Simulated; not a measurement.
Question: Si3N4 in space group Fd-3m (No. 227; Si on 16c, Si on 8b, N on 32e) is relaxed with LDA (plane waves, PAW). What lattice parameters of the conventional cell result?

Answer: a = 7.691 Å.

Question: Give the free coordinates with the occupied sites.

Answer: In one choice of origin and axes:

```
atom  site  symmetry       x       y       z
----  ----  --------  ------  ------  ------
Si     16c      .-3m  0.1250  0.1250  0.1250
Si      8b      -43m  0.5000  0.5000  0.5000
N      32e       .3m  0.3676  0.3676  0.3676
```

Question: Is it a metal or does it have a gap at this level?

Answer: A gap of 3.36 eV, indirect.

Symmetry was held in the LDA relaxation; phonons on a q-mesh show no instability.

Potentials: the later of the program's two PAW sets.
